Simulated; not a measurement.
Task: Bulk modulus by a P(V) fit from LDA minus that from PBEsol (% of the latter), each on its own relaxed cell (plane waves, PAW; no spin–orbit coupling, no Hubbard U), over 26 phases of the class «crystals with elements from indium on»: what sign and size do you expect?

Result: Mean 9 %, median 7 %, mean absolute 9 %; eight in ten lie between 4 and 16 %, and 100 % are above zero.

Some cases that may be named, with their rank among the 26 from the lowest: W, bcc (W type) 3 % (rank 1); P2W, Cmc2_1 (P on 4a, P on 4a, W on 4a) 4 % (rank 2); HfN, rock salt 6 % (rank 11); Sb, A7 (α-As type) 8 % (rank 15); Au, fcc (Cu type) 11 % (rank 23); BeSnN2, R-3m (Be on 3a, Sn on 3b, N on 6c) 37 % (rank 26).

The phases are those computed here (of each formula those with measured values and the lowest at some level), not a balanced benchmark, and neither functional is the truth. Pairs that end in unlike spin orders or unlike minima (c/a over 6 % apart, 30 % for weakly bound crystals), magnets with 4f shells, solids of gases and phases set aside for tests are left out.

1 are weakly bound layers, chains or molecules.

Typed or built starts, not in the databases checked: BeSnN2, R-3m (Be on 3a, Sn on 3b, N on 6c); BeSnN2, R-3m (Sn on 3b, Be on 3a, N on 6c). Standing as an ambient phase not checked: P2W, Cmc2_1 (P on 4a, P on 4a, W on 4a). Weakly bound layers, chains or molecules computed without a dispersion correction, so cells and soft constants are ill determined: BeSnN2, R-3m (Be on 3a, Sn on 3b, N on 6c) with LDA. Unstable at this level: BeSnN2, R-3m (Be on 3a, Sn on 3b, N on 6c) with LDA. All cells were relaxed under the symmetry of their starts (and spin orders); stability against distortions was not tested throughout. Named crystals with no word on spin ran without spin polarisation. Scalar-relativistic: spin–orbit coupling is off unless named, which matters more the heavier the elements.

Potentials: the earlier of the program's two PAW sets. The files were generated under PBE; for other functionals the program regenerates the frozen cores, and for LDA and PBEsol the local potential too.

The program is a plane-wave DFT code.
